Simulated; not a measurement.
Relaxed-ion elastic tensor of CaF2 (fluorite, Fm-3m) in GPa (Voigt order), the unnamed program at the LDA level (PAW); density 3.43 g/cm³, 12.59 Å³ per atom.

```
 186  59.1  59.1   0.0   0.0   0.0
59.1   186  59.1   0.0   0.0   0.0
59.1  59.1   186   0.0   0.0   0.0
 0.0   0.0   0.0  38.8   0.0   0.0
 0.0   0.0   0.0   0.0  38.8   0.0
 0.0   0.0   0.0   0.0   0.0  38.8
```

Is the crystal mechanically stable?

Yes: the smallest eigenvalue of C is 38.8 GPa.

Work out the Voigt, Reuss and Hill averages.

K_V = 101, K_R = 101, K_H = 101; G_V = 48.7, G_R = 46.0, G_H = 47.3 GPa.

Give Young's modulus, Poisson's ratio, Pugh's ratio and the universal anisotropy index.

E = 9KG/(3K + G) = 123 GPa; ν = 0.30; K/G = 2.14 (ductile by the Pugh limit of 1.75); A_U = 5G_V/G_R + K_V/K_R − 6 = 0.30.

Estimate the sound speeds and the Debye temperature.

v_l = √((K + 4G/3)/ρ) = 6920 m/s, v_t = √(G/ρ) = 3710 m/s, mean 4150 m/s; Θ = (h/k)(3n/4πV)^(1/3) v_m = 531 K.

Give the Zener ratio and Young's modulus along [100], [110] and [111].

A = 2C44/(C11 − C12) = 0.61; 1/E = S11 − 2(S11 − S12 − S44/2)Γ with Γ = 0, 1/4, 1/3 gives 157, 113, 103 GPa.

Solve the Christoffel equation for the three sound speeds along [100], [110], [111].

Eigenvalues of C_ijkl n_j n_l equal ρv². In km/s, slowest first: [100] 3.36, 3.36, 7.36; [110] 3.36, 4.30, 6.86; [111] 4.01, 4.01, 6.68.

The LDA relaxation kept the symmetry of its start; phonons on a q-mesh show no instability.

Potentials: the earlier of the program's two PAW sets. The files were generated under PBE; for other functionals the program regenerates the frozen cores, and for LDA and PBEsol the local potential too.
